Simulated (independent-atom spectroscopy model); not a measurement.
Calculated: angle-resolved photoelectron peak ratio of a uniform film on a substrate, with effective attenuation lengths from TPP-2M inelastic mean free paths (nominal band gaps) corrected for elastic scattering by the single-scattering albedo, Dirac-Hartree-Slater cross sections, magic-angle geometry in the dipole approximation. Angles are from the surface normal. Film VO₂ (4.34 g/cm³) on Si (2.33 g/cm³), photon energy 9251.7 eV, peaks V 1s (film) and Si 1s (substrate).

Attenuation lengths: 5.64 nm for the film peak in the film, 10.1 nm for the substrate peak in the film and 12.1 nm in the substrate.

Problem. The model is R = R∞·[1 − exp(−d/(L_f cos θ))]/exp(−d/(L_s cos θ)), with L_f and L_s the lengths of the film and substrate peaks in the film, and R∞ = 1.848 the ratio of the two bulk signals. How thick is the film?

```csv
emission angle (°),film/substrate ratio
0,0.707
10,0.718
20,0.754
30,0.821
40,0.933
45,1.01
50,1.12
55,1.27
```

Solution. d = 2.1 nm. At normal emission 1 − exp(−d/L_f) = 0.311 and exp(−d/L_s) = 0.813, which gives R ≈ 0.707.
